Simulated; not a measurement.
CsH in the rocksalt structure, relaxed with r2SCAN, was run under altered settings. All numbers are computed, without spin polarisation but where a row says otherwise.

```yaml
crystal:
  lattice:
    - [0.00000, 3.18927, 3.18927]
    - [3.18927, 0.00000, 3.18927]
    - [3.18927, 3.18927, 0.00000]
  atoms:
    - { symbol: Cs, position: [0.00000, 0.00000, 0.00000] }
    - { symbol: H, position: [0.50000, 0.50000, 0.50000] }
```

The base run's other keys:
```yaml
kpoints:
  mp_grid: { grid: [6, 6, 6] }
hamiltonian:
  xc: pbe
scf:
  occupations: { method: fixed }
  n_extra_bands: 4
```

It takes 6 iterations with 1243 plane waves at 420 eV and 16 k points, and leaves a mean stress of +0.25 GPa. The gap over this mesh is 2.332 eV.

Outcomes, with energy and stress as changes against the base:
```
                                setting            outcome  ΔF (meV/atom)  Δ mean stress (GPa)  gap on the mesh (eV)  iterations
                scf.n_extra_bands: 5000            refused              –                    –                     –           –
                  scf.n_extra_bands: 24          converged            0.0                 0.00                 2.332           6
                  scf.mixing.beta: 0.05          converged            0.0                 0.00                 2.331          10
        scf.occupations: gaussian 0.001          converged            0.0                 0.00                 2.332           6
                    basis.ecutwfc: -100            refused              –                    –                     –           –
 scf.occupations: methfessel_paxton 0.2          converged            0.0                 0.00                 2.332           6
                       basis.xc_grid: 1          converged            0.0                 0.00                 2.332           6
     kpoints.mp_grid.shift: [0, 0, 0.5]  converged, warned            0.0                 0.00                 2.572           6
 scf.occupations: methfessel_paxton 1.5          converged            +48                -0.15                 2.259           5
hamiltonian.pseudopotentials: ultrasoft            refused              –                    –                     –           –
                     basis.ecutwfc: 750          converged           -0.9                 0.00                 2.331           6
                    hamiltonian.xc: lda          converged              –                -1.51                 1.955           6
                 hamiltonian.xc: pbesol          converged              –                -0.78                 2.148           6
```
A dash marks a value that wasn't obtained or can't be compared. Stress is positive in compression. 

- scf.n_extra_bands: 5000. The input is refused before any iteration. Error: inconsistent input (scf.n_extra_bands, basis.ecutwfc, kpoints): n_bands = 5005 exceeds the smallest per-k basis n_pw = 1243 (k-point 0, counted from 0 among those solved) — raise basis.ecutwfc or lower scf.n_extra_bands
- basis.ecutwfc: -100. The input is refused before any iteration. Error: invalid value for `basis.ecutwfc`: must be finite and > 0; got -100 eV
- kpoints.mp_grid.shift: [0, 0, 0.5]. The free energy moves by 0.0 meV an atom, the mean stress by 0.00 GPa and the gap on the mesh by +0.241 eV (to 2.572). The mesh breaks the crystal's symmetry, so the stress, and any force that symmetry no longer fixes, lose it too. The gap changes mostly because other points are sampled; a mesh that misses a band edge overestimates it. Warned: symmetry narrowed by mesh.
- scf.occupations: methfessel_paxton 1.5. The free energy moves by +48 meV an atom, the mean stress by -0.15 GPa and the gap on the mesh by -0.072 eV (to 2.259). The term −TS is +179 meV an atom, of a sign that arises since this scheme's broadening is partly negative. 
- hamiltonian.pseudopotentials: ultrasoft. The input is refused before any iteration. Error: YAML parse error: line 13 column 29: unknown variant `uspp`, expected one of nc, nc_fr, paw, paw_fr, all_electron
- hamiltonian.xc: lda. The mean stress moves by -1.51 GPa and the gap on the mesh by -0.376 eV (to 1.955). It's another functional on the same cell, so totals aren't comparable.
- hamiltonian.xc: pbesol. The mean stress moves by -0.78 GPa and the gap on the mesh by -0.184 eV (to 2.148). It's another functional on the same cell, so totals aren't comparable.

Within 1 meV an atom, 0.1 GPa and 0.005 eV of the base stay: scf.n_extra_bands: 24; scf.mixing.beta: 0.05; scf.occupations: gaussian 0.001; scf.occupations: methfessel_paxton 0.2; basis.xc_grid: 1; basis.ecutwfc: 750.

The runs are scalar-relativistic, without spin-orbit coupling.

Time and hardware: 11 of the runs behind this (inputs of 2 atoms) took 0.29 to 0.48 s of wall time each (median 0.35 s), on 4 threads (processor not recorded). For example: PBE single point, 0.36 s. Launch command: `dft run input.yaml --threads 4 --pin off --max-ram 3686MiB --backend cpu --events-out ev --progress --plain --runs-dir out`. The program was a development build.
